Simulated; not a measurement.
KNbO3 (cubic perovskite)

```xyz
5
Lattice="3.9963 0.0000 0.0000 0.0000 3.9963 0.0000 0.0000 0.0000 3.9963" Properties=species:S:1:pos:R:3 pbc="T T T"
K      0.0000     0.0000     0.0000
Nb     1.9981     1.9981     1.9981
O      0.0000     1.9981     1.9981
O      1.9981     1.9981     0.0000
O      1.9981     0.0000     1.9981
```

This relaxed cell (volume V₀) is scaled evenly in all directions, its shape held. Symmetry pins the atoms to their sites.

Level of theory: r2SCAN (plane waves to 500 eV, PAW, scalar-relativistic). k mesh 8×8×8 (Γ-centred), Fermi-Dirac smearing 0.05 eV. The energy includes the smearing's −TS. Stress and pressure are positive under compression. KNbO3 is run without spin polarisation. KNbO3 was relaxed with its symmetry unable to fall. The PAW data are the program's earlier set. This is a high-temperature form of KNbO3. ΔE is measured from the relaxed starting cell.

| a (Å) | ΔE (meV/atom) | P (GPa) |
|---|---|---|
| 3.9147 | … | 13.9 |
| 3.9286 | 21.4 | 11.2 |
| 3.9423 | 13.4 | 8.7 |
| 3.9559 | 7.4 | 6.4 |
| 3.9695 | 3.2 | 4.1 |
| 3.9829 | 0.8 | 2.0 |
| 3.9963 | 0.0 | 0.0 |
| 4.0096 | 0.8 | -1.9 |
| 4.0228 | … | -3.7 |
| 4.0359 | 6.6 | -5.4 |
| 4.0489 | … | -7.0 |
| 4.0618 | 17.8 | -8.5 |
| 4.0747 | … | -10.0 |

Task: What belongs in the gaps?

Result: 
- 3.9147, ΔE (meV/atom): 31.3
- 4.0228, ΔE (meV/atom): 3.0
- 4.0489, ΔE (meV/atom): 11.6
- 4.0747, ΔE (meV/atom): 25.1

(Under strain, the slope of the energy per volume gives the stress and its curvature an elastic modulus.)
